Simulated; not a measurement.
SnSb:
```cif
data_SbSn
_chemical_formula_sum 'Sn1 Sb1'
_space_group_name_H-M_alt 'P 1'
_space_group_IT_number 1
_cell_length_a 4.26939
_cell_length_b 4.26939
_cell_length_c 4.26939
_cell_angle_alpha 60.000
_cell_angle_beta 60.000
_cell_angle_gamma 60.000
loop_
_space_group_symop_operation_xyz
  'x, y, z'
loop_
_atom_site_label
_atom_site_type_symbol
_atom_site_fract_x
_atom_site_fract_y
_atom_site_fract_z
_atom_site_occupancy
Sn1 Sn 0.50000 0.50000 0.50000 1
Sb1 Sb 0.00000 0.00000 0.00000 1
```

Relaxed with LDA.

Question: Decompose the optical modes at the zone centre into irreducible representations, and say which are infrared and Raman allowed.

Answer: Point group m-3m: Γ_opt = T1u. Infrared: T1u. Raman: none.

Question: Assign frequencies (DFPT, the unnamed program at the LDA level (PAW)).

Answer: T1u 85 cm⁻¹.

Space group Fm-3m (rock salt). The first step of the workflow began from a Materials Project structure, measured or hypothetical; the Crystallography Open Database files this formula in space group No. 225, but the cells were not matched. Its standing as an ambient phase is unchecked. The LDA relaxation kept the symmetry of its start; of distortions, only those at the zone centre were tested. As this level gives no gap, phonon frequencies hold no LO–TO term and depend on the k-mesh and smearing (Fermi–Dirac, 0.1 eV here). Spin–orbit coupling is left out wherever it is not named.

Potentials: the later of the program's two PAW sets.
